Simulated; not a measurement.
Zr2Si (I4/mcm), relaxed with PBE (plane waves, PAW): a = b = 6.624 Å, c = 5.315 Å, α = β = γ = 90.00°.

- ΔH_f (eV/atom) = -0.79

Q: The same phase is relaxed and computed with r²SCAN in the same code. What are the cell and these values now?

A: a = b = 6.631 Å, c = 5.296 Å, α = β = γ = 90.00°.

ΔH_f (eV/atom): -0.83

Standing as an ambient phase not checked: Zr2Si, I4/mcm (Zr on 8h, Si on 4a). All cells were relaxed under the symmetry of their starts (and spin orders); stability against distortions was not tested throughout. Rows with no word on spin ran without spin polarisation. Spin–orbit coupling is left out wherever it is not named.

Potentials: the earlier of the program's two PAW sets. The files were generated under PBE; for other functionals the program regenerates the frozen cores, and for LDA and PBEsol the local potential too.

The program is a plane-wave DFT code.

Formation energies count from the lowest solids of the elements computed at the same level, not from gases.
